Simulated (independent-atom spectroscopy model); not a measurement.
## Electron backscattering and penetration of LuNiSn

Material: LuNiSn, density 10.182 g/cm³ (from a DFT-relaxed cell). Monte Carlo simulation with 6000 electron tracks, free-atom Dirac elastic cross sections and the Joy-Luo stopping power; no straggling, secondaries or channelling.

Beam tilt 30° from the normal.

```csv
beam (keV),backscatter coefficient,mean exit energy / beam energy,depth holding 99 % of tracks (nm),median deposition depth (nm),radius holding 90 % of exits (nm)
2,0.42,0.71,32,8.4,15
5,0.45,0.74,110,30,57
25,0.46,0.77,1300,380,710
```

Run: 0.69 s of CPU time on 1 thread of Intel(R) Xeon(R) Processor @ 2.60GHz (shared host), peak memory 0.87 GiB.
